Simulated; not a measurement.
CdSiN2:
```
CdSiN2
1.0
    1.43905     0.83083     5.91111
   -1.43905     0.83083     5.91111
    0.00000    -1.66167     5.91111
Cd Si N
1 1 2
Direct
  0.50000   0.50000   0.50000
  0.00000   0.00000   0.00000
  0.61422   0.61422   0.61422
  0.38578   0.38578   0.38578
```

Relaxed with LDA. Special points in fractions of this cell's reciprocal vectors: Γ (0.000, 0.000, 0.000); T (0.500, 0.500, 0.500); H2 (0.820, 0.180, 0.500); H0 (0.500, -0.180, 0.180); L (0.500, 0.000, 0.000); S0 (0.340, -0.340, 0.000); S2 (0.660, 0.000, 0.340); F (0.500, 0.000, 0.500).

Q: List the band energies nearest the Fermi level at these points for LDA in a plane-wave PAW code.

A: In eV from the Fermi level; about four levels below and three above (degenerate sets whole), none deeper than 8.9 eV; … stands for higher levels left out; points with the same levels are listed once.

| k | below | above |
|---|---|---|
| Γ | -1.08 -1.08 -0.39 -0.39 | 1.27 6.32 7.10 |
| T | -1.28 -1.28 -0.17 -0.17 | 3.41 5.41 6.96 |
| H2 | -4.98 -3.62 -1.28 -1.05 | 2.99 3.47 7.51 |
| L | -2.22 -2.04 -0.70 -0.01 | 5.20 5.82 … |
| S0 | -4.74 -3.75 -1.23 -1.11 | 3.18 3.34 7.42 |
| F | -3.45 -3.02 -1.77 -0.34 | 0.66 5.62 5.95 |

Space group R-3m. The start of the workflow was typed in or built on a structure type; neither database checked (COD, Materials Project) lists it. Whether it is the stable phase at ambient conditions was not checked. The LDA relaxation kept the symmetry of its start; whether a distortion lowers the energy is not shown. The volume moved by -46 % from the start of the relaxation. Spin–orbit coupling is left out wherever it is not named.

Potentials: the earlier of the program's two PAW sets. The files were generated under PBE; for other functionals the program regenerates the frozen cores, and for LDA and PBEsol the local potential too.
